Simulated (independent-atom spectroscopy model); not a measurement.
k-ratios are calculated against notional pure-element standards by Monte Carlo with 8000 tracks; absorption is included, secondary fluorescence is not, and H to Be give no line.

Question: At 5 keV and take-off angle 52.5° a compound of density 12.733 g/cm³ gives the k-ratios Mo Lα 0.641, Ir Mα 0.344. It holds only these elements. What is its simplest formula?

Answer: The composition follows by iterating the matrix correction: Mo₃Ir, with mass fractions Mo 60.0 %, Ir 40.0 %. The matrix corrections, mass fraction over k-ratio, are Mo 0.94, Ir 1.16; the escaping fractions of the generated X-rays are Mo 0.96, Ir 0.97.

Run: 0.61 s of CPU time on 1 thread of Intel(R) Xeon(R) Processor @ 2.60GHz (shared host), peak memory 0.87 GiB. The time includes the standards where they had not yet been cached.
